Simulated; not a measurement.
Al2O3 (corundum, R-3c) at seven volumes, plane-wave PAW PBEsol, shape and atoms relaxed at each. One row is withheld.

```csv
V (Å³/atom),P (GPa),gap on the k-mesh (eV)
7.791,27.51,7.19
8.048,16.93,6.78
8.305,7.83,6.40
8.562,0.00,6.03
8.819,-6.74,5.68
9.076,?,?
9.332,-17.53,5.00
```

Problem. Fit the shown pressures and predict the withheld one.

Solution. P = (3/2)B₀(x^(7/2) − x^(5/2))[1 + (3/4)(B′ − 4)(x − 1)] with x = (V₀/V)^(2/3). Least squares on the six rows gives V₀ = 8.562 Å³/atom, B₀ = 242 GPa, B′ = 3.98. At V = 9.076, x = 0.9619 and P = -12.56 GPa. The run itself gave -12.54 GPa.

Problem. Do the same for the gap.

Solution. A parabola in y = ln(V/V₀) gives E_g = 6.03 + (-12.1)y + (2)y² eV; at y = 0.0583 that is 5.33 eV. The run gave 5.34 eV.

The cell was relaxed with PBEsol under the symmetry of its start.

Potentials: the later of the program's two PAW sets.
